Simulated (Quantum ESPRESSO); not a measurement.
Band energies of GaAl3N4

```
CELL_PARAMETERS angstrom
      4.40714     0.00000     0.00000
      0.00000     4.40714     0.00000
      0.00000     0.00000     4.40714
ATOMIC_POSITIONS crystal
  N  0.74467 0.74467 0.25533
  N  0.74467 0.25533 0.74467
  N  0.25533 0.25533 0.25533
  N  0.25533 0.74467 0.74467
  Al 0.50000 0.50000 0.00000
  Al 0.00000 0.50000 0.50000
  Al 0.50000 0.00000 0.50000
  Ga 0.00000 0.00000 0.00000
```

norm-conserving PBE (Quantum ESPRESSO, 84 Ry, without SOC); path ΓXMΓRX,MR; energies in eV from the valence-band maximum.

```
k (1/Å)  point  band 17  band 18  band 19  band 20  band 21  band 22  band 23  band 24
-------  -----  -------  -------  -------  -------  -------  -------  -------  -------
0.00         Γ    -1.97    -1.97     0.00     0.00     0.00     3.45     3.45     3.45
0.48              -1.73    -1.56    -1.56    -0.54    -0.54     4.74     5.31     5.34
0.71         X    -2.63    -1.21    -1.21    -0.94    -0.94     5.62     5.66     6.15
0.95              -2.09    -1.41    -1.26    -0.89    -0.76     5.96     6.03     6.35
1.43         M    -2.54    -0.84    -0.56    -0.53    -0.53     7.33     7.57     7.57
1.59              -1.95    -1.03    -0.82    -0.77    -0.33     6.79     7.12     7.20
1.93              -1.83    -1.81    -1.53    -0.73    -0.05     5.11     5.27     5.37
2.27              -2.01    -1.93    -0.40    -0.08     0.00     3.65     3.69     3.74
2.43         Γ    -1.97    -1.97     0.00     0.00     0.00     3.45     3.45     3.45
2.79              -1.74    -1.74    -1.50    -0.10    -0.10     4.35     4.44     4.44
3.14              -1.27    -1.14    -1.14    -0.34    -0.34     5.82     6.38     6.41
3.67         R    -0.60    -0.60    -0.38    -0.38    -0.38     5.55     7.02     7.02
3.96              -0.84    -0.76    -0.73    -0.55    -0.50     6.08     7.07     7.44
4.24              -1.49    -1.01    -1.00    -0.89    -0.75     6.28     6.58     6.80
4.68         X    -2.63    -1.21    -1.21    -0.94    -0.94     5.62     5.66     6.15
4.68         M    -2.54    -0.84    -0.56    -0.53    -0.53     7.33     7.57     7.57
4.85              -2.16    -0.82    -0.56    -0.52    -0.52     7.09     7.65     7.65
5.39         R    -0.60    -0.60    -0.38    -0.38    -0.38     5.55     7.02     7.02
```

The PBE gap is 3.45 eV and nearly direct: the edges lie at 83 % of the way from M to Γ and Γ, the smallest direct gap within 0.02 eV of it. Another valence extremum on the path lies within 0.02 eV, too close to call.

Spin-orbit splittings are left out.

Geometry relaxed with PBEsol.

The structure is a Materials Project entry; no match was found in the copy of COD used, and its stability was not checked.
